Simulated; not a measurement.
MoP (WC type, space group P-6m2)

```
MoP
1.0
    6.48160     0.00000     0.00000
   -1.62040     2.80662     0.00000
    3.24080     0.00000     3.19537
Mo P
2 2
Cartesian
  6.48160   0.00000   0.00000
  1.62040   2.80662   0.00000
  1.62040   0.93554   1.59769
  4.86120   0.93554   1.59769
```

A phonon eigenvector at L = (0.5, 0.0, 0.5) is frozen into this cell: atom i moves by Q times the vector below, so Q is the largest atomic displacement, in Å. The cell is held. (q is in reciprocal vectors of the primitive cell; the cell shown is doubled to hold the pattern.)

```tsv
atom	x	y	z
Mo1	-0.866	-0.500	0.000
Mo2	0.866	0.500	0.000
P3	0.000	0.000	-0.734
P4	0.000	0.000	0.734
```

Computed with PBE (plane waves to 420 eV, PAW, scalar-relativistic). k mesh 16×16×16 (Γ-centred), Fermi-Dirac smearing 0.05 eV. E stands for the smeared free energy. With partly filled bands, energies and forces of such displacements shift with the k mesh and the smearing. MoP is run without spin polarisation. MoP was relaxed with its symmetry unable to fall. ΔE is measured from the undisplaced structure. The last digit holds for this mesh only.

```csv
Q (Å),ΔE (meV/cell)
-0.180,415.7
-0.150,287.4
-0.120,182.2
-0.090,101.3
-0.060,withheld
-0.030,11.1
0.000,0.0
0.030,11.1
0.060,withheld
0.090,101.3
0.120,182.2
0.150,287.4
0.180,415.7
```

### Question
Fit an even polynomial form (powers 2, 4, 6) to the given rows and predict ΔE at Q = -0.060.

### Answer
Least squares on the 11 given rows: ΔE = (12260)·Q² + (34350)·Q⁴ + (-521700)·Q⁶, in meV/cell with Q in Å; root-mean-square residual 0.09 meV/cell. At -0.060 the fit gives 44.6 meV/cell; the calculation gives 44.6 meV/cell, the same to the digits shown. The quadratic term alone would give 44.1 meV/cell.

(For displaced atoms, the force is minus the slope of the energy, and its curvature is a force constant, which sets phonon frequencies.)
